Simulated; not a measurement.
ZnO (rock salt, space group No. 225), PBEsol in a plane-wave PAW code: ε∞ = 5.45, cell volume 19.39 Å³. Infrared-active transverse modes:

```csv
ω_TO (cm⁻¹),oscillator strength S_xx (e²/amu)
232.0,0.4528
```

### Question
Compute the static dielectric constant.

### Answer
Each mode adds (4.921e7/V) S/ω²: 21.34. So ε0 = 26.8.

### Question
What LO frequency does the Lyddane–Sachs–Teller relation give?

### Answer
ω_LO = ω_TO √(ε0/ε∞) = 514 cm⁻¹.

Space group Fm-3m (rock salt). This is a known high-pressure phase of the composition, computed here at zero pressure and temperature. The PBEsol relaxation kept the symmetry of its start; phonons on a q-mesh show no instability.

Potentials: the later of the program's two PAW sets.
